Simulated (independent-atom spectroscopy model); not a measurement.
**Data sheet for Bi₂Se₃ from an independent-atom model**

Density 6.82 g/cm³ (nominal value); formula mass 655 g/mol; mass fractions Bi 63.8 %, Se 36.2 %.

**Electron-excited X-ray lines.** Simulated for a thin foil from relativistic binary-encounter-Bethe cross sections with tabulated yields, Coster-Kronig feeding and branching; no absorption or detector response. Only a fixed set of main lines is modelled (Kα, Kβ; from Sc Lℓ, Lη, Lα, Lβ1-4,6,15, Lγ1-3; from Gd Mα and Mβ, which are rough), and Siegbahn partners within 80 eV are merged at their weighted mean. Lines under 0.5 % are left out.

Conditions: 80 keV beam, spectrum up to 40 keV.

```
energy (keV)  assignment  relative intensity
       1.204       Se Lℓ                 4.3
       1.245       Se Lη                 1.6
       1.379    Se Lα1,2                96.6
       1.419      Se Lβ1                41.3
       1.490    Se Lβ3,4                 5.6
       2.422    Bi Mα1,2               100.0
       2.525       Bi Mβ                50.8
       9.419       Bi Lℓ                 2.5
      10.731      Bi Lα2                 4.8
      10.839      Bi Lα1                42.0
      11.208    Se Kα1,2                56.3
      12.480      Bi Lβ6                0.62
      12.494    Se Kβ1,3                 8.4
      12.691      Bi Lβ4                 2.0
      12.976   Bi Lβ2,15                 9.1
      13.024      Bi Lβ1                15.4
      13.211      Bi Lβ3                 2.1
      15.248      Bi Lγ1                 3.2
      15.582      Bi Lγ2                0.51
      15.709      Bi Lγ3                0.60
```

**Core-loss edges.** Calculated core-loss signals from Born partial cross sections, each subshell integrated from its own tabulated edge; fine structure, white lines and giant resonances are missing. Listed are K, p, d and f edges from 35 to 3200 eV; where a pair is split by more than 0.35 of the window only the lower edge is given, and overlap of windows is ignored.

Conditions: 100 keV beam, collection semi-angle 20 mrad, window 200 eV.

```
edge (eV)  assignment  relative intensity  cross section (b)
       55     Se M4,5               100.0             318000
       93     Bi O2,3                11.4              54400
      157     Bi N6,7                13.2              63000
      161     Se M2,3                 7.2              22900
      440     Bi N4,5                 1.2               5540
      679       Bi N3                0.25               1170
     1434     Se L2,3                0.32               1020
     2580       Bi M5               0.047                225
```

**X-ray fluorescence.** Calculated with the Sherman equation for a thick sample under monochromatic light: primary fluorescence only, ideal detector. Only a fixed set of main lines is modelled (Kα, Kβ; from Sc Lℓ, Lη, Lα, Lβ1-4,6,15, Lγ1-3; from Gd Mα and Mβ, which are rough), and Siegbahn partners within 80 eV are merged at their weighted mean. Lines under 1 keV or 0.3 % are left out.

Conditions: 22.163 keV photons, incidence 45°, take-off 45° from the surface.

```
energy (keV)  assignment  relative intensity  depth (μm)
       2.422    Bi Mα1,2                 1.5        0.79
       2.525       Bi Mβ                0.96        0.87
       9.419       Bi Lℓ                 4.0         5.9
      10.731      Bi Lα2                 9.4         7.3
      10.839      Bi Lα1                84.1         7.4
      11.208    Se Kα1,2               100.0         7.7
      11.712       Bi Lη                 1.7         8.3
      12.480      Bi Lβ6                 1.5         9.0
      12.494    Se Kβ1,3                17.4         9.0
      12.652      Se Kβ2                0.97         9.1
      12.691      Bi Lβ4                 4.6         6.4
      12.976   Bi Lβ2,15                16.4         6.6
      13.024      Bi Lβ1                49.0         6.7
      13.211      Bi Lβ3                 5.2         6.8
      15.248      Bi Lγ1                 9.6         6.3
      15.582      Bi Lγ2                 1.2         6.6
      15.709      Bi Lγ3                 1.4         6.7
```

The depth is the 1/e sampling depth of each line in this geometry.

**X-ray optical constants.** Calculated from Henke scattering factors for independent atoms, n = 1 − δ + iβ; rough below about 100 eV and near edges. The attenuation length counts photoabsorption alone, and no critical angle is given where β exceeds 0.3 δ.

```tsv
hν (eV)	δ	β	attenuation length (μm)	critical angle (°)
72.6	2.615e-02	5.305e-02	0.0256	–
277	4.421e-03	4.085e-03	0.0872	–
524.9	2.054e-03	1.462e-03	0.129	–
1253.6	4.942e-04	1.565e-04	0.503	–
6930	2.335e-05	2.528e-06	5.63	0.392
9251.7	1.295e-05	8.951e-07	11.9	0.292
28200	1.457e-06	7.026e-08	49.8	0.0978
```

The total electron density is 1.68 per Å³.

**Photoelectron survey.** Peak areas are calculated for a homogeneous solid (computed cross sections, dipole angular factors, TPP-2M paths, tabulated binding energies of the elements, no chemical shifts). The TPP-2M gap parameter is 0.3 eV. Listed are full shells bound by more than 14 eV, with kinetic energy above 150 eV and area above 1 % of the strongest (a doublet is listed only if both partners pass the cuts on binding and kinetic energy, and then whole if its stronger partner passes 1 %); Auger lines and the 2s levels of N, O and F are left out, and shallow levels are bands in real solids.

Conditions: photon energy 1486.7 eV, 90° between source and analyser.

```
binding energy (eV)  assignment  relative intensity
               23.8    Bi 5d5/2                14.6
               26.9    Bi 5d3/2                10.1
               54.6    Se 3d5/2                15.7
               55.5    Se 3d3/2                10.8
               92.6    Bi 5p3/2                11.7
              119.0    Bi 5p1/2                 4.5
              157.0    Bi 4f7/2               100.0
              159.3       Bi 5s                 4.7
              160.7    Se 3p3/2                36.3
              162.3    Bi 4f5/2                78.3
              166.5    Se 3p1/2                18.7
              229.6       Se 3s                18.0
              440.1    Bi 4d5/2                83.8
              464.0    Bi 4d3/2                54.3
              678.8    Bi 4p3/2                34.4
              805.2    Bi 4p1/2                 9.7
              939.0       Bi 4s                 8.7
```

**X-ray fluorescence.** Calculated with the Sherman equation for a thick sample under monochromatic light: primary fluorescence only, ideal detector. Only a fixed set of main lines is modelled (Kα, Kβ; from Sc Lℓ, Lη, Lα, Lβ1-4,6,15, Lγ1-3; from Gd Mα and Mβ, which are rough), and Siegbahn partners within 80 eV are merged at their weighted mean. Lines under 1 keV or 0.3 % are left out.

Conditions: 59.54 keV photons, incidence 45°, take-off 45° from the surface.

```
energy (keV)  assignment  relative intensity  depth (μm)
       2.422    Bi Mα1,2                 1.1        0.82
       2.525       Bi Mβ                0.71        0.91
       9.419       Bi Lℓ                 3.9         8.4
      10.731      Bi Lα2                10.2          12
      10.839      Bi Lα1                92.2          12
      11.208    Se Kα1,2               100.0          13
      11.712       Bi Lη                 1.9          14
      12.480      Bi Lβ6                 1.9          17
      12.494    Se Kβ1,3                19.4          17
      12.652      Se Kβ2                 1.1          17
      12.691      Bi Lβ4                 8.8         9.5
      12.976   Bi Lβ2,15                16.9          10
      13.024      Bi Lβ1                48.7          10
      13.211      Bi Lβ3                10.3          10
      15.248      Bi Lγ1                 9.3         9.3
      15.582      Bi Lγ2                 2.4         9.9
      15.709      Bi Lγ3                 2.8          10
```

The depth is the 1/e sampling depth of each line in this geometry.

**Core-loss edges.** Calculated core-loss signals from Born partial cross sections, each subshell integrated from its own tabulated edge; fine structure, white lines and giant resonances are missing. Listed are K, p, d and f edges from 35 to 3200 eV; where a pair is split by more than 0.35 of the window only the lower edge is given, and overlap of windows is ignored.

Conditions: 200 keV beam, collection semi-angle 10 mrad, window 50 eV.

```
edge (eV)  assignment  relative intensity  cross section (b)
       55     Se M4,5               100.0              61300
       93       Bi O3                16.1              14800
      157     Bi N6,7                 3.6               3350
      161     Se M2,3                 6.9               4260
      440       Bi N5                0.54                492
      679       Bi N3                0.24                219
     1434       Se L3                0.20                124
     2580       Bi M5               0.035               31.8
```

**X-ray optical constants.** Calculated from Henke scattering factors for independent atoms, n = 1 − δ + iβ; rough below about 100 eV and near edges. The attenuation length counts photoabsorption alone, and no critical angle is given where β exceeds 0.3 δ.

```
hν (eV)          δ          β  attenuation length (μm)  critical angle (°)
   86.9  2.865e-02  3.694e-02                   0.0307                   –
    562  1.903e-03  1.263e-03                    0.139                   –
 1253.6  4.942e-04  1.565e-04                    0.503                   –
 4510.8  5.413e-05  1.152e-05                     1.90               0.596
 6403.8  2.737e-05  3.352e-06                     4.60               0.424
   7120  2.211e-05  2.295e-06                     6.04               0.381
 8047.8  1.724e-05  1.478e-06                     8.29               0.336
 9251.7  1.295e-05  8.951e-07                     11.9               0.292
  15400  4.585e-06  4.479e-07                     14.3               0.174
17479.3  3.678e-06  3.965e-07                     14.2               0.155
```

The total electron density is 1.68 per Å³.
